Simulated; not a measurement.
SiO2 (rutile), relaxed with LDA (plane waves, PAW): a = 4.1550 Å, b = 4.1550 Å, c = 2.6614 Å, α = 90.00°, β = 90.00°, γ = 90.00°.

- gap (eV): 5.81
- B₀ by P(V) fit (GPa): 302

The same phase is relaxed and computed with HSE06 in the same code. What are the cell and these values now?

a = 4.1802 Å, b = 4.1802 Å, c = 2.6616 Å, α = 90.00°, β = 90.00°, γ = 90.00°.

gap (eV): 7.77
B₀ by P(V) fit (GPa): 297

Not the usual ambient phase: SiO2, rutile. All cells were relaxed under the symmetry of their starts (and spin orders); stability against distortions was not tested throughout.

Potentials: the later of the program's two PAW sets.

The program is a plane-wave DFT code.
